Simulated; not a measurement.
Question: C in space group R-3m (No. 166; C on 6c, C on 6c, C on 6c) is relaxed with DFT-PBEsol with PAW potentials. What lattice parameters of the conventional cell result?

Answer: a = 2.503 Å, c = 18.638 Å.

Question: Give the free coordinates with the occupied sites.

Answer: In one choice of origin and axes:

| atom | site | symmetry | x | y | z |
|---|---|---|---|---|---|
| C | 6c | 3m | 0.0000 | 0.0000 | 0.2643 |
| C | 6c | 3m | 0.0000 | 0.0000 | 0.1807 |
| C | 6c | 3m | 0.0000 | 0.0000 | 0.0412 |

Question: Is it a metal or does it have a gap at this level?

Answer: A gap of 4.39 eV, indirect.

The start of the workflow was typed in or built on a structure type; the Crystallography Open Database files this formula in space group No. 166, but the cells were not matched. It is not the phase usual at ambient conditions (space group No. 194, 227). The PBEsol relaxation kept the symmetry of its start; of distortions, only those at the zone centre were tested.

Potentials: the later of the program's two PAW sets.
